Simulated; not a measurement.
Values for one crystal, relaxed and computed with an electronic-structure code at the HSE06 level (PAW); other levels are named.

Volume per atom: 10.77 Å³
Band gap: 5.41 eV (direct)
Conduction-band minimum: at X (3 equivalent valleys)
Pressure derivative B′: 4.1
Valence-band maximum: at X
Bulk modulus (Birch–Murnaghan fit): 271 GPa

Which of these materials gives this?
A. SiO2, rutile
B. HfO2, fluorite
C. ZnS, R3m (Pearson symbol hR10)
D. BAs, wurtzite

B, HfO2, fluorite

Space group Fm-3m (fluorite). This is a known high-temperature phase of the composition, computed here at zero pressure and temperature. Symmetry was held in the HSE06 relaxation; its stability against distortions is not shown here. No spin polarisation was allowed. The hybrid was solved on a coarse mesh, the path and, where they were found, the r²SCAN edge points; its band edges are the extreme levels among these. Spin–orbit coupling is left out wherever it is not named.

Potentials: the later of the program's two PAW sets.
